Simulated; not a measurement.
**Is this Sn2PbSe3 stable against decomposition?**

Theory: DFT PBE, scalar-relativistic, plane waves, PAW. Settings: cutoff 420 eV, Γ-centred meshes spaced at most about 0.3 Å⁻¹ (2π included), Gaussian smearing. No spin polarisation.

Energies over the elements count from the elements' standard structures at the same level, with no fitted energy shifts. The references include grey tin.

All energies are static (0 K, no zero-point motion). No dispersion correction is applied, so the spacing and binding between layers, chains or molecules are poorly described (Sn2PbSe3 Amm2, SnSe Pnma). These runs have no spin–orbit coupling, which can matter for Pb. The reference form of Se is held partly by dispersion forces, which this level lacks.

The competitors are the elements and 7 reference phases of this chemical system (from databases or known types: PbSe, Sn3Pb, Sn3Se, SnPb, SnPb3, SnSe, SnSe2), relaxed at the same level; other known phases may be missing.

The candidate was reached from: Pb/Sn ordered on a cell of PbSe.

```cif
data_structure
_symmetry_space_group_name_H-M 'P 1'
_symmetry_Int_Tables_number 1
_cell_length_a 13.0781
_cell_length_b 6.4373
_cell_length_c 6.4373
_cell_angle_alpha 39.112
_cell_angle_beta 90.000
_cell_angle_gamma 90.000
_cell_volume 341.88
loop_
_atom_site_label
_atom_site_type_symbol
_atom_site_fract_x
_atom_site_fract_y
_atom_site_fract_z
_atom_site_occupancy
Sn1 Sn 0.50000 0.62902 0.62902 1
Sn2 Sn 0.66510 0.36845 0.36845 1
Sn3 Sn 0.00000 0.36691 0.36691 1
Sn4 Sn 0.33490 0.36845 0.36845 1
Pb1 Pb 0.83127 0.62655 0.62655 1
Pb2 Pb 0.16873 0.62655 0.62655 1
Se1 Se 0.83253 0.86311 0.86311 1
Se2 Se 0.16747 0.86311 0.86311 1
Se3 Se 0.50000 0.85543 0.85543 1
Se4 Se 0.66193 0.14443 0.14443 1
Se5 Se 0.00000 0.14357 0.14357 1
Se6 Se 0.33807 0.14443 0.14443 1
```

Task: Into what would it decompose?

Result: Its formation energy is -0.455 eV/atom. The lowest competing mixture at this composition is this:

```
phase      space group             source  share of atoms  ΔE_f (eV/atom)
 PbSe  Fm-3m (No. 225)  Materials Project          0.3333          -0.565
 SnSe    Pnma (No. 62)                COD          0.6667          -0.439
```

The mixture lies at -0.481 eV/atom, and the candidate lies 26 meV/atom above it. The candidate matches no cell in the subsets of the Crystallography Open Database and the Materials Project at hand. That margin is within the range where metastable phases are often made. Shaken at random and relaxed again it fell by 20 meV/atom, so it probably isn't a firm minimum.
